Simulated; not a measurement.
Task: Each is relaxed and computed with PBE (plane waves, PAW). Which is the only one with a gap?
(A) BiB, rock salt
(B) GeMo, rock salt
(C) PbS, rock salt
(D) TiGe, rock salt

Result: C, PbS, rock salt. PbS: gap 0.49 eV (direct); BiB: metal; TiGe: metal; GeMo: metal. Constructed cells (a structure type filled with these elements, in neither database checked): BiB, rock salt; TiGe, rock salt; GeMo, rock salt. All cells were relaxed under the symmetry of their starts (and spin orders); stability against distortions was not tested throughout. Rows with no word on spin ran without spin polarisation. Spin–orbit coupling is left out wherever it is not named.

Potentials: the later of the program's two PAW sets.
